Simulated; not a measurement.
**Relaxation of FeW**

All numbers below come from DFT PBE, scalar-relativistic, plane waves, PAW. (420 eV cutoff, 16×16×10 k-mesh, Gaussian smearing of 0.10 eV, collinear spin)

What was changed in VW: V → Fe on all its sites, cell and atoms relaxed.

Spin-orbit coupling is left out, which matters for the bands and energies of heavy elements.

Command:

```bash
dft run input.yaml --threads 1 --pin off --max-ram 1331MiB --backend cpu --events-out ev --progress --plain --runs-dir out
```

Input:

```yaml
crystal:
  lattice:
    - [1.5618041386, -2.1332725921, 0.0]
    - [1.5618041386, 2.1332725921, 0.0]
    - [0.0, 0.0, 4.1624718349]
  atoms:
    - { symbol: Fe, position: [0.0, 0.0, 0.0], spin: 2.2 }
    - { symbol: W, position: [0.5, 0.5, 0.5] }
basis:
  ecutwfc: 420
kpoints:
  mp_grid: { grid: [16, 16, 10] }
hamiltonian:
  xc: pbe
scf:
  occupations: { method: gaussian, width: 0.1 }
output:
  forces: true
  stress: true
  eigenvalues: true
  populations: true
magnetization:
  spin_polarized: true
relax:
  adjacent_minimum: "off"
  f_tol: 0.01
  max_steps: 60
  cell: { stress_tol: 0.1 }
```

F is the free energy. Steps run on the plane waves of an earlier cell, but the last one, and at times one on the way, on a freshly chosen basis, so a repeated geometry can differ a little in energy.

Steps:

```tsv
step	F − F(1) (eV)	largest force component (eV/Å)	V (Å³/atom)	P (GPa)
1	0.0000	0.000	13.868	0.31
2	-0.0004	0.000	13.894	-0.05
3	-0.0004	0.000	13.887	0.10
4	-0.0004	0.000	13.893	0.00
5	-0.0004	0.000	13.893	0.00
```

Relaxed structure:

```xyz
2
Lattice="1.5634 -2.1280 0.0000 1.5634 2.1280 0.0000 0.0000 0.0000 4.1760" Properties=species:S:1:pos:R:3 pbc="T T T"
Fe    0.0000    0.0000    0.0000
W     1.5634    0.0000    2.0880
```

It takes space group Cmmm (No. 65, orthorhombic). The conventional cell has a = 3.127 Å, b = 4.256 Å, c = 4.176 Å, α = 90.00°, β = 90.00°, γ = 90.00°. Around Fe (site symmetry mmm) lie 8 W at 2.61 to 2.98 Å and 4 Fe at 2.64 Å. W (site symmetry mmm) is surrounded by 8 Fe at 2.61 to 2.98 Å and 4 W at 2.64 Å.

The run converged. The run took roughly 3 core-minutes.